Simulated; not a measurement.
**Is this Si4W stable against decomposition?**

Method: DFT PBE, scalar-relativistic, plane waves, PAW. All cells share a 420 eV cutoff and Γ-centred k meshes spaced about 0.3 Å⁻¹ or finer (0.25 for metals, 2π included). No spin polarisation.

Formation energies are uncorrected and refer to the elements' standard structures at the same level.

Temperature and zero-point effects are left out. Spin–orbit coupling, which can matter for W, is left out.

The competitors are the elements and 5 reference phases of this chemical system (from databases or known types: Si2W, Si2W3, Si3W5, SiW, SiW3), relaxed at the same level; other known phases may be missing.

The candidate was reached from: a cell proposed by chemical analogy.

```cif
data_structure
_symmetry_space_group_name_H-M 'P 1'
_symmetry_Int_Tables_number 1
_cell_length_a 4.9242
_cell_length_b 4.9242
_cell_length_c 6.2378
_cell_angle_alpha 90.000
_cell_angle_beta 90.000
_cell_angle_gamma 100.396
_cell_volume 148.77
loop_
_atom_site_label
_atom_site_type_symbol
_atom_site_fract_x
_atom_site_fract_y
_atom_site_fract_z
_atom_site_occupancy
Si1 Si 0.50393 0.76126 0.14056 1
Si2 Si 0.49607 0.23874 0.14056 1
Si3 Si 0.23874 0.49607 0.85944 1
Si4 Si 0.76126 0.50393 0.85944 1
Si5 Si 0.00393 0.26126 0.35944 1
Si6 Si 0.73874 0.99607 0.64056 1
Si7 Si 0.99607 0.73874 0.35944 1
Si8 Si 0.26126 0.00393 0.64056 1
W1 W 0.00000 0.00000 0.00000 1
W2 W 0.50000 0.50000 0.50000 1
```

Task: Is it stable, and against what?

Result: Not stable. Its formation energy is 0.072 eV/atom. The lowest competing mixture at this composition is this:

| phase | space group | source | share of atoms | ΔE_f (eV/atom) |
| --- | --- | --- | --- | --- |
| Si | - | element | 0.4000 | -0.0007 |
| Si2W | I4/mmm (No. 139) | Materials Project | 0.6000 | -0.339 |

The lowest database cell of Si (-0.0007) lies slightly below the reference, hence the non-zero entry.

The mixture lies at -0.204 eV/atom, and the candidate lies 0.28 eV/atom above it. The candidate matches no cell in the subsets of the Crystallography Open Database and the Materials Project at hand. A phase this far over the hull is unlikely to be made. It holds Si–Si nets (shortest 2.36 Å).
